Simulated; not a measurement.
Values for one crystal, relaxed and computed with plane-wave PAW PBEsol; other levels are named.

```yaml
volume_per_atom: 40.36 Å³
electronic_character: metallic (no gap)
Elastic constants (relaxed ions, GPa): C11 = 17.9, C12 = 17.4, C44 = 15.6
zero_point_energy: 20.7 meV/atom
Density of states at the Fermi level: 1.4 states/eV per atom (mean over ±0.08 eV)
dynamical_stability_on_the_path: stable (no imaginary branch)
mechanical_stability: stable (all eigenvalues of C positive)
```

### Question
Pick the material that matches.
(A) Cr, bcc (W type)
(B) Ca, bcc (W type)
(C) Li, bcc (W type)
(D) Fe, bcc (W type)

### Answer
B, Ca, bcc (W type)

Space group Im-3m (bcc (W type)). This is a known high-temperature phase of the composition, computed here at zero pressure and temperature. The PBEsol relaxation kept the symmetry of its start. As this level gives no gap, shear constants depend on the k-mesh and smearing (Fermi–Dirac, 0.1 eV here).

Potentials: the earlier of the program's two PAW sets. The files were generated under PBE; for other functionals the program regenerates the frozen cores, and for LDA and PBEsol the local potential too.
